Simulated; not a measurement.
Ta2H2NO2:
```xyz
7
Lattice="2.8946 0.0000 0.0000 -1.4473 2.5068 0.0000 0.0000 0.0000 42.0000" Properties=species:S:1:pos:R:3 pbc="T T F"
H      0.0000     1.6712    17.1426
O      0.0000     1.6712    18.1170
Ta     1.4473     0.8356    19.5676
N      0.0000     0.0000    21.0000
Ta     0.0000     1.6712    22.4324
O      1.4473     0.8356    23.8830
H      1.4473     0.8356    24.8574
```
Free-standing layer in the xy plane with vacuum along z and no interaction between images.

Relaxed with r²SCAN+D4. Special points in fractions of this cell's reciprocal vectors: Γ (0.000, 0.000, 0.000); M (0.500, 0.000, 0.000); K (0.333, 0.333, 0.000).

**Question.** List the band energies nearest the Fermi level at these points for plane-wave PAW r²SCAN+D4 with spin–orbit coupling.

**Answer.** In eV from the Fermi level; about four levels below and three above (degenerate sets whole), none deeper than 8.9 eV; … stands for higher levels left out; points with the same levels are listed once.

```
k                    below                above
-  -----------------------  -------------------
Γ  -0.17 -0.17 -0.08 -0.08  0.02 0.02 0.98 0.98
M  -4.37 -4.37 -1.70 -1.70                    …
K  -6.51 -6.51 -0.32 -0.32  0.18 0.18 0.40 0.40
```

Space group P-3m1 (M2XT2 MXene (fcc sites)-type). The layer was typed in or built on a layer type; whether it exists free-standing was not checked. The r²SCAN+D4 relaxation kept the symmetry of its start; its stability against distortions is not shown here. The workflow began spin-polarised and lost its moments.

Potentials: the later of the program's two PAW sets.
